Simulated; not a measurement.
LiGaIr (space group P6_3/mmc)

```cif
data_Ga2Ir2Li2
_chemical_formula_sum 'Li2 Ga2 Ir2'
_space_group_name_H-M_alt 'P 1'
_space_group_IT_number 1
_cell_length_a 4.02842
_cell_length_b 4.02842
_cell_length_c 5.40011
_cell_angle_alpha 90.000
_cell_angle_beta 90.000
_cell_angle_gamma 120.000
loop_
_space_group_symop_operation_xyz
  'x, y, z'
loop_
_atom_site_label
_atom_site_type_symbol
_atom_site_fract_x
_atom_site_fract_y
_atom_site_fract_z
_atom_site_occupancy
Li1 Li 0.33333 0.66667 0.75000 1
Li2 Li 0.66667 0.33333 0.25000 1
Ga1 Ga 0.33333 0.66667 0.25000 1
Ga2 Ga 0.66667 0.33333 0.75000 1
Ir1 Ir 0.00000 0.00000 0.00000 1
Ir2 Ir 0.00000 0.00000 0.50000 1
```

Equation-of-state scan: isotropic scaling of the cell above, V₀ being its volume. Symmetry pins the atoms to their sites.

These are PBEsol (plane waves to 420 eV, PAW, scalar-relativistic) values and carry that method's errors. k mesh 13×13×9 (Γ-centred), Fermi-Dirac smearing 0.05 eV. E stands for the smeared free energy. LiGaIr is run without spin polarisation. LiGaIr was relaxed with its symmetry unable to fall. Spin-orbit coupling is left out, though Ir is heavy. This structure of LiGaIr comes from the Materials Project and wasn't matched to a measured cell, so whether it has been observed is unchecked. ΔE is measured from the relaxed starting cell.

Problem. Estimate the ΔE (kJ/mol of atoms) for V/V₀ = 0.940, 0.952, 0.964, 0.988, 1.048.

Solution. 
| V/V₀ | ΔE (kJ/mol of atoms) |
|---|---|
| 0.940 | 2.5 |
| 0.952 | 1.5 |
| 0.964 | 0.8 |
| 0.988 | 0.1 |
| 1.048 | 1.3 |

(A scan under strain: stresses follow from slopes of the energy per volume, elastic moduli from its curvatures.)
